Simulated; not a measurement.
The relaxed structure here is a generated cell of TiB2: the first start was made by placing the elements on the sites of a structure type, and the end was not matched to a known phase here, so it may be hypothetical. Known forms of TiB2 include space group No. 191.

A relaxed structure of TiB2. Space group R-3m (No. 166). Computed with PBEsol (plane waves to 420 eV, PAW, scalar-relativistic).

```cif
data_B6Ti3
_chemical_formula_sum 'Ti3 B6'
_space_group_name_H-M_alt 'R-3m :H'
_space_group_IT_number 166
_space_group_name_Hall '-R 3 2"'
_cell_length_a 2.97333
_cell_length_b 2.97333
_cell_length_c 11.60475
_cell_angle_alpha 90.000
_cell_angle_beta 90.000
_cell_angle_gamma 120.000
loop_
_atom_site_label
_atom_site_type_symbol
_atom_site_symmetry_multiplicity
_atom_site_Wyckoff_symbol
_atom_site_fract_x
_atom_site_fract_y
_atom_site_fract_z
_atom_site_occupancy
Ti1 Ti 3 a 0.00000 0.00000 0.00000 1
B1 B 6 c 0.00000 0.00000 0.19189 1
```
(The calculation used a cell of 3 atoms; values per cell refer to that cell.)

- Volume per atom = 9.87 Å³
- Density = 3.90 g/cm³
- Band gap = no gap (metallic)
- Density of states at the Fermi level = about 0.52 states/eV/atom (0.05 eV Fermi–Dirac broadening, 18×18×18 k-mesh)
- Shortest distances = B–B 1.81 Å; B–Ti 2.23 Å; Ti–Ti 2.97 Å
- k-mesh = 18×18×18

Band energies at high-symmetry points (eV from the Fermi level; labels of this space group; no spin-orbit coupling), from −5 eV up to 2.3 eV:

| point | energies |
|---|---|
| Γ | -2.65 -2.25 -0.14 -0.14 1.83 1.83 |
| T | -0.29 1.02 1.02 2.13 2.13 |
| H2 | -4.34 -1.97 -1.04 0.68 |
| H0 | -4.34 -1.97 -1.04 0.68 |
| L | -1.89 -1.82 -0.77 -0.43 |
| S0 | -4.57 -1.95 -0.88 0.65 2.26 |
| S2 | -4.57 -1.95 -0.88 0.65 2.26 |
| F | -3.27 -0.51 -0.39 -0.14 1.96 |

No spin polarisation in the result.

It was reached from a disturbed copy of a Fm-3m (No. 225) cell (fluorite type), against which it lies -0.93 eV/atom.
